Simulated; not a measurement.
MgO:
```xyz
4
Lattice="3.2719 0.0000 0.0000 -1.6360 2.8336 0.0000 0.0000 0.0000 4.9188" Properties=species:S:1:pos:R:3 pbc="T T T"
Mg     0.0000     1.8891     0.0095
Mg     1.6360     0.9445     2.4689
O      0.0000     1.8891     1.9807
O      1.6360     0.9445     4.4401
```

x, y and z are the axes in which the lattice vectors are written.

### Question
Give the high-frequency dielectric tensor and the Born effective charge tensors of the independent atoms from DFPT, the unnamed program at the LDA level (PAW).

### Answer

ε∞:
```
2.98  0.00  0.00
0.00  2.98  0.00
0.00  0.00  3.09
```
Z* of atom 1 (Mg), rows: field, columns: displacement, in e:
```
1.79  0.00  0.00
0.00  1.79  0.00
0.00  0.00  1.91
```
Z* of atom 3 (O), rows: field, columns: displacement, in e:
```
-1.79   0.00   0.00
 0.00  -1.79   0.00
 0.00   0.00  -1.91
```

Space group P6_3mc (wurtzite). The first step of the workflow began from a Materials Project structure, measured or hypothetical; the Crystallography Open Database copy checked does not list it. It is not the phase usual at ambient conditions (space group No. 225). Symmetry was held in the LDA relaxation; phonons on a q-mesh show no instability.

Potentials: the earlier of the program's two PAW sets. The files were generated under PBE; for other functionals the program regenerates the frozen cores, and for LDA and PBEsol the local potential too.
